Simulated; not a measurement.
**GaC2N2 and its competing phases**

The calculation used DFT PBE, scalar-relativistic, plane waves, PAW. Settings: cutoff 420 eV, Γ-centred meshes spaced at most about 0.3 Å⁻¹, and about 0.25 Å⁻¹ or finer for metals (2π included), Gaussian smearing. No spin polarisation.

The zero of energy is the elements' standard structures at the same level (N₂ as a molecule); no fitted shifts are applied.

These are static total energies at zero pressure. The reference form of C is held partly by dispersion forces, which this level lacks.

The competitors are the elements and 4 reference phases of this chemical system (from databases or known types: C2N3, C3N4, CN, GaN), relaxed at the same level; other known phases may be missing.

The candidate was reached from: two interpenetrating cyanide-bridged diamond nets.

```yaml
crystal:
  lattice:
    - [5.81429, 0.00000, 0.00000]
    - [0.00000, 5.81429, 0.00000]
    - [0.00000, 0.00000, 5.81429]
  atoms:
    - { symbol: Ga, position: [0.00000, 0.00000, 0.00000] }
    - { symbol: Ga, position: [0.50000, 0.50000, 0.50000] }
    - { symbol: C, position: [0.19520, 0.19520, 0.19520] }
    - { symbol: C, position: [0.19520, 0.80480, 0.80480] }
    - { symbol: C, position: [0.80480, 0.19520, 0.80480] }
    - { symbol: C, position: [0.80480, 0.80480, 0.19520] }
    - { symbol: N, position: [0.31282, 0.31282, 0.31282] }
    - { symbol: N, position: [0.31282, 0.68718, 0.68718] }
    - { symbol: N, position: [0.68718, 0.31282, 0.68718] }
    - { symbol: N, position: [0.68718, 0.68718, 0.31282] }
```

The lowest competing mixture at this composition:

```tsv
phase	space group	source	share of atoms	ΔE_f (eV/atom)
C	-	element	0.4000	-0.0002
N₂ gas	-	element	0.2000	0.000
GaN	P6_3mc (No. 186)	Materials Project	0.4000	-0.443
```

The lowest database cell of C (-0.0002) lies slightly below the reference, hence the non-zero entry.

Question: What are the hull's energy here, the candidate's formation energy and its margin?

Answer: The hull lies at -0.177 eV/atom, the weighted sum of the last column. The candidate has 0.644 eV/atom, which is 0.82 eV/atom above it. The candidate matches no cell in the subsets of the Crystallography Open Database and the Materials Project at hand. Such a cell could exist only far from equilibrium.
